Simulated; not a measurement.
FGe₂:
```xyz
6
Lattice="4.0618 0.0000 0.0000 -2.0309 3.5176 0.0000 0.0000 0.0000 41.0000" Properties=species:S:1:pos:R:3 pbc="T T F"
Ge     2.0309     1.1725    18.5492
Ge     0.0000     0.0000    19.2752
Ge     0.0000     0.0000    21.7248
Ge     0.0000     2.3451    22.4508
F      2.0309     1.1725    16.8135
F      0.0000     2.3451    24.1865
```
The layer is periodic in x and y and isolated along z.

Relaxed with r²SCAN+D4. Special points in fractions of this cell's reciprocal vectors: Γ (0.000, 0.000, 0.000); M (0.500, 0.000, 0.000); K (0.333, 0.333, 0.000).

### Question
List the band energies nearest the valence-band maximum at these points for r²SCAN+D4 (plane waves, PAW).

### Answer
In eV from the valence-band maximum; about four levels below and three above (degenerate sets whole), none deeper than 8.9 eV; points with the same levels are listed once.

```json
[
 {"k": "Γ", "below": "-0.90 -0.90 0.00 0.00", "above": "0.46 0.95 2.10"},
 {"k": "M", "below": "-4.42 -2.35 -2.04 -1.34", "above": "1.37 1.41 3.00"},
 {"k": "K", "below": "-4.38 -3.19 -3.19 -1.81", "above": "3.27 3.27 4.58"}
]
```

Space group P-3m1 (diamond (111) sheet of 2 bilayers). The layer was typed in or built on a layer type; whether it exists free-standing was not checked. Symmetry was held in the r²SCAN+D4 relaxation; whether a distortion lowers the energy is not shown. Spin–orbit coupling is left out wherever it is not named.

Potentials: the later of the program's two PAW sets.
